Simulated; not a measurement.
Geometry optimisation: input, command and trajectory.

```yaml
crystal:
  lattice:
    - [4.2323613263, 0.0, 0.0]
    - [-2.1161806631, 3.6653324266, 0.0]
    - [0.0, 0.0, 2.9257426776]
  atoms:
    - { symbol: Al, position: [0.0, 0.0, 0.0] }
    - { symbol: Si, position: [0.3333333333, 0.6666666667, 0.5] }
    - { symbol: Si, position: [0.6666666667, 0.3333333333, 0.5] }
basis:
  ecutwfc: 420
kpoints:
  mp_grid: { grid: [12, 12, 14] }
hamiltonian:
  xc: pbesol
scf:
  occupations: { method: gaussian, width: 0.1 }
output:
  forces: true
  stress: true
  eigenvalues: true
  write_density: true
  write_potential: true
  elf: true
  volumetric_format: npy
relax:
  adjacent_minimum: "off"
  f_tol: 0.01
  max_steps: 60
  cell: { stress_tol: 0.1 }
```

```bash
dft run input.yaml --threads 1 --pin off --max-ram 2560MiB --backend cpu --events-out ev --progress --plain --runs-dir out
```

These are results of DFT PBEsol, scalar-relativistic, plane waves, PAW, not measurements.

Of 7 frames 7 are shown, positions in Å and forces in eV/Å; the SCF threshold varies from step to step. Steps run on the plane waves of an earlier cell, with a Pulay correction in the pressure. The basis is chosen afresh for the last frame, the zero of the energies, and at times for earlier ones too; energy and pressure can step there, also at an unchanged geometry. Where two frames share a geometry here, they differ by under 2 meV/atom and 0.3 GPa. The mark taken_back stands on steps that the optimiser undid.

```xyz
3
Lattice="4.2324 0.0000 0.0000 -2.1162 3.6653 0.0000 0.0000 0.0000 2.9257" Properties=species:S:1:pos:R:3:forces:R:3 pbc="T T T" step=1 free_energy_over_end_meV_per_atom=40.20 pressure_GPa=-0.08
Al    0.0000    0.0000    0.0000    0.0000    0.0000    0.0000
Si    0.0000    2.4436    1.4629    0.0000    0.0000    0.0000
Si    2.1162    1.2218    1.4629    0.0000    0.0000    0.0000
3
Lattice="4.2809 0.0000 0.0000 -2.1405 3.7074 0.0000 0.0000 0.0000 2.7831" Properties=species:S:1:pos:R:3:forces:R:3 pbc="T T T" step=2 free_energy_over_end_meV_per_atom=13.10 pressure_GPa=1.27
Al    0.0000    0.0000    0.0000    0.0000    0.0000    0.0000
Si    0.0000    2.4716    1.3916    0.0000    0.0000    0.0000
Si    2.1405    1.2358    1.3916    0.0000    0.0000    0.0000
3
Lattice="4.4068 0.0000 0.0000 -2.2034 3.8164 0.0000 0.0000 0.0000 2.6592" Properties=species:S:1:pos:R:3:forces:R:3 pbc="T T T" step=3 free_energy_over_end_meV_per_atom=0.46 pressure_GPa=-0.38
Al    0.0000    0.0000    0.0000    0.0000    0.0000    0.0000
Si    0.0000    2.5443    1.3296    0.0000    0.0000    0.0000
Si    2.2034    1.2721    1.3296    0.0000    0.0000    0.0000
3
Lattice="4.4142 0.0000 0.0000 -2.2071 3.8228 0.0000 0.0000 0.0000 2.6211" Properties=species:S:1:pos:R:3:forces:R:3 pbc="T T T" step=4 free_energy_over_end_meV_per_atom=0.58 pressure_GPa=0.69 taken_back
Al    0.0000    0.0000    0.0000    0.0000    0.0000    0.0000
Si    0.0000    2.5485    1.3106    0.0000    0.0000    0.0000
Si    2.2071    1.2743    1.3106    0.0000    0.0000    0.0000
3
Lattice="4.4143 0.0000 0.0000 -2.2071 3.8229 0.0000 0.0000 0.0000 2.6403" Properties=species:S:1:pos:R:3:forces:R:3 pbc="T T T" step=5 free_energy_over_end_meV_per_atom=0.24 pressure_GPa=-0.03
Al    0.0000    0.0000    0.0000    0.0000    0.0000    0.0000
Si    0.0000    2.5486    1.3202    0.0000    0.0000    0.0000
Si    2.2071    1.2743    1.3202    0.0000    0.0000    0.0000
3
Lattice="4.4105 0.0000 0.0000 -2.2053 3.8196 0.0000 0.0000 0.0000 2.6438" Properties=species:S:1:pos:R:3:forces:R:3 pbc="T T T" step=6 free_energy_over_end_meV_per_atom=0.22 pressure_GPa=0.01
Al    0.0000    0.0000    0.0000    0.0000    0.0000    0.0000
Si    0.0000    2.5464    1.3219    0.0000    0.0000    0.0000
Si    2.2053    1.2732    1.3219    0.0000    0.0000    0.0000
3
Lattice="4.4105 0.0000 0.0000 -2.2053 3.8196 0.0000 0.0000 0.0000 2.6438" Properties=species:S:1:pos:R:3:forces:R:3 pbc="T T T" step=7 free_energy_over_end_meV_per_atom=0.00 pressure_GPa=0.03
Al    0.0000    0.0000    0.0000    0.0000    0.0000    0.0000
Si    0.0000    2.5464    1.3219    0.0000    0.0000    0.0000
Si    2.2053    1.2732    1.3219    0.0000    0.0000    0.0000
```

The run took 36 s on 1 thread of Arm Neoverse V1 (shared host), peak memory 0.36 GiB.